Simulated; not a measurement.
Crystals of one structure type (zinc blende), relaxed and computed with DFT-PBE with PAW potentials.

```tsv
crystal	a (Å)	gap (eV)	ΔH_f (eV/atom)	B₀ by P(V) fit (GPa)
BN	3.624	4.46	-1.17	371
BP	4.548	1.25	-0.43	162
BAs	___	___	___	___
GaAs	5.745	0.16	-0.35	60.2
InAs	6.187	none	-0.24	48.4
```

What belongs in the gaps?


- BAs, a (Å): 4.809
- BAs, gap (eV): 1.20
- BAs, ΔH_f (eV/atom): -0.03
- BAs, B₀ by P(V) fit (GPa): 131

All cells were relaxed under the symmetry of their starts (and spin orders); stability against distortions was not tested throughout. Spin–orbit coupling is left out wherever it is not named.

Potentials: the earlier of the program's two PAW sets.

Formation energies count from the lowest solids of the elements computed at the same level, not from gases.
